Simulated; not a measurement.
VO2:
```yaml
crystal:
  lattice:
    - [5.93058, 1.84942, 0.00000]
    - [-5.93058, 1.84942, 0.00000]
    - [-1.84311, 0.00000, 6.04442]
  atoms:
    - { symbol: V, position: [0.69911, 0.30089, 0.28435] }
    - { symbol: V, position: [0.30089, 0.69911, 0.71565] }
    - { symbol: V, position: [0.60031, 0.39969, 0.70358] }
    - { symbol: V, position: [0.39969, 0.60031, 0.29642] }
    - { symbol: O, position: [0.63971, 0.36029, 0.00582] }
    - { symbol: O, position: [0.36029, 0.63971, 0.99418] }
    - { symbol: O, position: [0.76590, 0.23410, 0.65499] }
    - { symbol: O, position: [0.23410, 0.76590, 0.34501] }
    - { symbol: O, position: [0.55879, 0.44121, 0.36490] }
    - { symbol: O, position: [0.44121, 0.55879, 0.63510] }
    - { symbol: O, position: [0.86685, 0.13315, 0.29931] }
    - { symbol: O, position: [0.13315, 0.86685, 0.70069] }
```

Relaxed with PBEsol. The run started spin-polarised and ended ferromagnetic. Special points in fractions of this cell's reciprocal vectors: Γ (0.000, 0.000, 0.000); C (0.277, 0.277, 0.000); C2 (-0.277, 0.723, 0.000); Y2 (-0.500, 0.500, 0.000); M2 (-0.500, 0.500, 0.500); D (-0.262, 0.738, 0.500); D2 (0.262, 0.262, 0.500); A (0.000, 0.000, 0.500); L2 (0.000, 0.500, 0.500); V2 (0.000, 0.500, 0.000).

Question: List the band energies nearest the Fermi level at these points for PBEsol (plane waves, PAW).

Answer: In eV from the Fermi level; about four levels below and three above (degenerate sets whole), none deeper than 8.9 eV; points with the same levels are listed once.

```
k                             below           above
----  -----------------------------  --------------
Γ ↑         -0.57 -0.25 -0.19 -0.10  0.10 0.99 1.08
C ↑         -2.90 -2.66 -0.72 -0.24  0.17 0.41 0.61
Y2 ↑  -0.75 -0.75 -0.17 -0.17 -0.15  0.04 0.89 1.10
M2 ↑        -0.44 -0.24 -0.21 -0.15  0.76 1.09 1.16
D ↑         -2.54 -0.48 -0.39 -0.07  0.39 0.47 0.49
A ↑         -0.54 -0.41 -0.20 -0.11  0.00 0.98 0.98
L2 ↑        -2.51 -0.45 -0.36 -0.01  0.20 0.48 0.53
V2 ↑        -2.80 -2.67 -0.42 -0.36  0.16 0.21 0.58
Γ ↓         -3.45 -3.26 -2.85 -2.80  0.26 0.57 0.85
C ↓         -3.25 -2.97 -2.88 -2.71  0.42 0.85 1.27
Y2 ↓        -3.51 -3.21 -2.92 -2.70  0.46 0.47 0.86
M2 ↓        -3.49 -2.99 -2.82 -2.67  0.49 0.71 0.80
D ↓         -3.31 -3.06 -2.68 -2.57  0.74 0.75 1.00
A ↓         -3.27 -3.22 -3.18 -2.91  0.37 0.61 0.66
L2 ↓        -3.25 -3.15 -2.65 -2.55  0.75 0.80 1.04
V2 ↓        -3.44 -3.02 -2.83 -2.69  0.65 0.74 1.25
```

Space group C2/m. The first step of the workflow began from a Materials Project structure, measured or hypothetical; the Crystallography Open Database files this formula in space group No. 12, but the cells were not matched. Its standing as an ambient phase is unchecked. The PBEsol relaxation kept the symmetry of its start; whether a distortion lowers the energy is not shown. Spin order of the final state: ferromagnetic, chosen from 2 collinear starts compared on coarse meshes (ties went to the first, and starts can fall back to one state), not a proven ground state. No Hubbard U is applied. The compound may be a true metal, but semilocal functionals without U, or a wrong spin order, can also close a gap. Point labels follow the C-centred monoclinic cell of the run.

Potentials: the earlier of the program's two PAW sets. The files were generated under PBE; for other functionals the program regenerates the frozen cores, and for LDA and PBEsol the local potential too.
